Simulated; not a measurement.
Input:

Sb₂S₃:
```
Sb2S3
1.0
   11.84344     0.00000     0.00000
    0.00000     3.84495     0.00000
    0.00000     0.00000    11.40128
Sb S
8 12
Direct
  0.85774   0.75000   0.46611
  0.14226   0.25000   0.53389
  0.64226   0.25000   0.96611
  0.35774   0.75000   0.03389
  0.96532   0.25000   0.17359
  0.03468   0.75000   0.82641
  0.53468   0.75000   0.67359
  0.46532   0.25000   0.32641
  0.87560   0.75000   0.06200
  0.12440   0.25000   0.93800
  0.62440   0.25000   0.56200
  0.37560   0.75000   0.43800
  0.04784   0.75000   0.37975
  0.95216   0.25000   0.62025
  0.45216   0.25000   0.87975
  0.54784   0.75000   0.12025
  0.30040   0.25000   0.18784
  0.69960   0.75000   0.81216
  0.19960   0.75000   0.68784
  0.80040   0.25000   0.31216
```

This is the r²SCAN-relaxed structure. Tensor components refer to the Cartesian frame of this cell.

Task: All from r²SCAN (plane waves, PAW), unless another level is named. Predict the formation energy from the elements (no fitted shifts).

Result: -0.30 eV/atom.

Task: What about the band gap?

Result: 1.56 eV (indirect).

Task: And the valence-band maximum?

Result: at Γ.

Task: Give the conduction-band minimum.

Result: on the Γ–Z line, 97 % of the way from Γ (k = 0.000, 0.000, 0.484) (2 equivalent valleys).

Space group Pnma. Symmetry was held in the r²SCAN relaxation. A crystal of weakly bound chains computed without a dispersion correction: the cell and the soft elastic constants depend strongly on that. The references are the lowest solids computed at this level, not always the standard phases. Spin–orbit coupling is left out wherever it is not named.

Potentials: the later of the program's two PAW sets.
